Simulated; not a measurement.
**Data sheet: CsVBr$_{3}$ (DFT)**

CsVBr₃:
```
CsVBr3
1.0
    7.74380     0.00000     0.00000
   -3.87190     6.70633     0.00000
    0.00000     0.00000     6.40839
Cs V Br
2 2 6
Direct
  0.66667   0.33333   0.25000
  0.33333   0.66667   0.75000
  0.00000   0.00000   0.50000
  0.00000   0.00000   0.00000
  0.15697   0.84303   0.25000
  0.84303   0.15697   0.75000
  0.31393   0.15697   0.75000
  0.68607   0.84303   0.25000
  0.15697   0.31393   0.25000
  0.84303   0.68607   0.75000
```
The run is spin-polarised; directions of the spins, atom by atom: 0 0 ↑ ↓ 0 0 0 0 0 0.

Space group P6_3/mmc (No. 194); conventional cell a = b = 7.7438 Å, c = 6.4084 Å, α = β = 90.00°, γ = 120.00°.

Method: HSE06 (plane waves, PAW). Structure relaxed to zero pressure with the same functional. Other levels are named where they apply.

**Cell and energy**

| Property | Result |
|---|---|
| Volume per atom | 33.28 Å³ |
| Density | 4.23 g/cm³ |

**Electronic structure**

| Quantity | Result |
|---|---|
| Band gap | 4.11 eV (indirect) |
| Valence-band maximum | at H |
| Conduction-band minimum | on the L–M line, 33 % of the way from L (6 equivalent valleys) |
| Smallest direct gap on the standard path | 4.12 eV |

**Magnetism**

| Quantity | Result |
|---|---|
| Magnetic order | antiferromagnetic |
| Net moment | 0.00 μB per atom |

The workflow started from a Materials Project entry (that database holds measured and hypothetical structures alike); the Crystallography Open Database files this formula in space group No. 194, but the cells were not matched. Whether it is the stable phase at ambient conditions was not checked. The cell was relaxed with HSE06 under the symmetry of its start, as lowered by the spin order; its stability against distortions is not shown here. The final state is antiferromagnetic, chosen from 5 collinear starts compared on coarse meshes with r²SCAN (ties went to the first, and starts can fall back to one state), not a proven ground state. Other orbital occupations within this spin state were not tried. The hybrid was solved on a coarse mesh, the path and, where they were found, the r²SCAN edge points; its band edges are the extreme levels among these. Point labels and valley counts follow the cell and symmetry of the run, lower than the named group. Scalar-relativistic: spin–orbit coupling is off unless named, which matters more the heavier the elements.

Potentials: the later of the program's two PAW sets.
